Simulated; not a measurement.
AlN (rock salt, space group No. 225) under volume change, the unnamed program at the HSE06 level (PAW), scaled uniformly.

```tsv
V (Å³/atom)	E − E(relaxed) (meV/atom)	P (GPa)
7.447	67.5	31.72
7.693	28.4	19.54
7.938	6.7	9.04
8.184	0.0	-0.03
8.430	6.2	-7.87
8.675	23.5	-14.62
8.921	50.5	-20.46
```

Problem. What does a third-order Birch–Murnaghan fit give for V₀, B₀ and B′?

Solution. V₀ = 8.18 Å³/atom, B₀ = 280 GPa, B′ = 3.9.

Space group Fm-3m (rock salt). This is a known high-pressure phase of the composition, computed here at zero pressure and temperature. The HSE06 relaxation kept the symmetry of its start; whether a distortion lowers the energy is not shown.

Potentials: the later of the program's two PAW sets.
